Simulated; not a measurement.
Formation energies at 0 K from plane-wave PAW r²SCAN, against the elements in the same set-up, with no fitted corrections:

```json
[
 {"phase": "TePd, NiAs type", "ΔH_f (eV/atom)": "-0.355"},
 {"phase": "Te3Pd13, Fd-3m (Pearson symbol cF128)", "ΔH_f (eV/atom)": "-0.225"}
]
```

Task: Is Te2Pd, P-3m1 (Te on 2d, Pd on 1a) stable against these phases and the elements? Estimate its formation energy too.

Result: Its ΔH_f is -0.337 eV/atom. The lowest competing mixture is 0.67 TePd + 0.33 Te (fractions of atoms) at -0.237 eV/atom, so it lies 100 meV/atom below it and is stable within this set. The full set behind this holds at least three quarters of the ordered compounds of these elements in the selection from the Crystallography Open Database that was checked; others could change the result.

Standing as an ambient phase not checked: Te2Pd, P-3m1 (Te on 2d, Pd on 1a); TePd, NiAs type; Te3Pd13, Fd-3m (Pearson symbol cF128). All cells were relaxed under the symmetry of their starts (and spin orders); stability against distortions was not tested throughout. Rows with no word on spin ran without spin polarisation. Scalar-relativistic: spin–orbit coupling is off unless named, which matters more the heavier the elements.

Potentials: the later of the program's two PAW sets.

Formation energies count from the lowest solids of the elements computed at the same level, not from gases.
